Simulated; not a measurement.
Formation energies at 0 K from PBEsol in a plane-wave PAW code, against the elements in the same set-up, with no fitted corrections:

| phase | ΔH_f (eV/atom) |
|---|---|
| NbIr3, Cu3Au type | -0.623 |
| Nb3Ir, A15 (Cr3Si type) | -0.425 |

Task: Is NbIr, L1₀ or tetragonal B2 stable against these phases and the elements? Estimate its formation energy too.

Result: Its ΔH_f is -0.532 eV/atom. The lowest competing mixture is 0.50 NbIr3 + 0.50 Nb3Ir (fractions of atoms) at -0.524 eV/atom, so it lies 8 meV/atom below it and is stable within this set. The full set behind this holds at least three quarters of the ordered compounds of these elements in the selection from the Crystallography Open Database that was checked; others could change the result.

Standing as an ambient phase not checked: NbIr, L1₀ or tetragonal B2; NbIr3, Cu3Au type; Nb3Ir, A15 (Cr3Si type). All cells were relaxed under the symmetry of their starts (and spin orders); stability against distortions was not tested throughout. Rows with no word on spin ran without spin polarisation. Scalar-relativistic: spin–orbit coupling is off unless named, which matters more the heavier the elements.

Potentials: the later of the program's two PAW sets.

Formation energies count from the lowest solids of the elements computed at the same level, not from gases.
